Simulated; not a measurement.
How much do the gradients of TiO2 with Au replacing Ti depend on the method?

Cell: a supercell of TiO2 (rutile type, P4_2/mnm) built from a structure deposited in the COD, with the ions relaxed around the defect (PBE).

```cif
data_Ti11AuO24
_symmetry_space_group_name_H-M 'Pmmm'
_symmetry_Int_Tables_number 47
_cell_length_a 6.4944
_cell_length_b 6.4944
_cell_length_c 8.8722
_cell_angle_alpha 90.000
_cell_angle_beta 90.000
_cell_angle_gamma 90.000
loop_
_atom_site_label
_atom_site_type_symbol
_atom_site_symmetry_multiplicity
_atom_site_Wyckoff_symbol
_atom_site_fract_x
_atom_site_fract_y
_atom_site_fract_z
Au Au 1 a 0.0000 0.0000 0.0000
Ti2 Ti 2 q 0.0000 0.0000 0.3359
Ti4 Ti 1 f 0.5000 0.5000 0.0000
Ti5 Ti 2 t 0.5000 0.5000 0.3340
Ti7 Ti 2 s 0.5000 0.0000 0.1696
Ti8 Ti 1 d 0.5000 0.0000 0.5000
Ti10 Ti 2 r 0.0000 0.5000 0.1667
Ti11 Ti 1 g 0.0000 0.5000 0.5000
O13 O 2 i 0.3127 0.0000 0.0000
O14 O 4 w 0.3052 0.0000 0.3344
O16 O 2 k 0.8046 0.5000 0.0000
O17 O 4 x 0.8003 0.5000 0.3375
O19 O 4 v 0.5000 0.3049 0.1663
O20 O 2 p 0.5000 0.3029 0.5000
O22 O 4 u 0.0000 0.7900 0.1876
O23 O 2 n 0.0000 0.8036 0.5000
```

One atom of each set is listed.

First run. The numbers come from a DFT calculation (PBE, plane waves and PAW, scalar-relativistic, 420 eV cutoff, Γ-centred 3×3×2 k-points, Fermi–Dirac smearing 0.01 eV, cell charge -1).

```csv
site,V_zz (10²¹ V/m²),η
Au,12.19,0.42
Ti4,-2.25,0.36
Ti5,1.61,0.16
Ti7,-3.28,0.28
Ti8,-1.99,0.16
Ti10,-5.00,0.74
O13,11.34,0.29
O14,-2.58,0.87
O16,2.41,0.96
O17,-3.00,0.74
O19,2.48,0.96
O20,-3.02,0.79
O22,7.69,0.34
O23,2.66,0.29
```

Second run. The same atoms and settings, except that the functional is r2SCAN and the cutoff is 500 eV.

Q: What does the second run give?

A: 

| site | V_zz | η | change of V_zz |
| --- | --- | --- | --- |
| Au | 11.75 | 0.30 | -0.44 |
| Ti4 | -2.32 | 0.34 | -0.07 |
| Ti5 | 1.64 | 0.23 | +0.03 |
| Ti7 | -3.36 | 0.30 | -0.08 |
| Ti8 | -2.07 | 0.17 | -0.08 |
| Ti10 | -4.91 | 0.77 | +0.09 |
| O13 | 11.47 | 0.33 | +0.13 |
| O14 | -2.83 | 0.75 | -0.25 |
| O16 | -2.56 | 0.94 | – |
| O17 | -3.31 | 0.66 | -0.31 |
| O19 | -2.69 | 0.91 | – |
| O20 | -3.31 | 0.71 | -0.29 |
| O22 | 7.67 | 0.41 | -0.02 |
| O23 | 2.77 | 0.39 | +0.11 |

The largest change of V_zz along a kept axis is on Au, from 12.19 to 11.75. In per cent, |V_zz| changes by -4 on Au, -2 to +3 on Ti, 0 to +10 on O (all sites that start above 2, bar those whose gradient vanishes or changes sign or whose main axis turns by over 40°). On O19, O16 the largest principal value lies along another axis in the second run, so the two V_zz can't be compared directly. The table leaves out 2 of the 16 sites, with |V_zz| up to 3.67; their tensors move by 0.08 at most along any direction. The statements above cover all sites.

The run isn't spin-polarised, and a state with spin may lie lower. The defect repeats with the cell of 36 atoms, so it feels its images: sites between two images don't show the values beside a lone defect, and zeros or small values of η there can come from the images' arrangement. O and Ti carry a gradient in the pure host already, so the values there aren't the defect's effect alone. The relaxation keeps the site symmetry mmm of the start, so the impurity can't leave its site; a distortion that would localise the partly filled state isn't explored. A uniform background compensates the cell's charge. The defect cell has no gap above 0.1 eV on its mesh, so the values can hang on the smearing and the k-mesh. Spin–orbit coupling is left out, which by the program's warning shifts gradients at and beside heavy atoms such as Au by some per cent, and by up to a factor of two.
For the first run: The cell keeps the host's lattice, where the PBE pressure is 9 GPa (in a charged cell this depends on the convention for the mean potential).
For the second run: With these PAW files V_zz is typically within 2 to 3 % of all-electron values, but misses above 10 % occur on Au.

Time and hardware: of two timed runs behind this (inputs of 36 atoms), the shorter needed 5 min of wall time and the longer 11 min, on one thread of Arm Neoverse V2. Launch command: `dft run input.yaml --threads 1 --pin off --max-ram 3072MiB --backend cpu --events-out ev --progress --plain --runs-dir out`. The machines were shared, and the program was a development build.
